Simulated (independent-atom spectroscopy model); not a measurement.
Calculated by the mixture rule from the Elam, Ravel and Sieber tables (narrow beam).

Q: What fraction of a narrow beam of 80 keV photons passes 2.2 mm of K₂ThF₆ (density 4.974 g/cm³)?

A: The formula mass is 424.2 g/mol (xraylib weights).

```tsv
element	atoms	mass fraction	μ/ρ (cm²/g)	product
K	2	0.1843	0.3252	0.05994
Th	1	0.5469	3.177	1.738
F	6	0.2687	0.1639	0.04406
```

The sum is μ/ρ = 1.842 cm²/g, so μ = 9.161 cm⁻¹ and the transmission is exp(−μt) = 0.133.
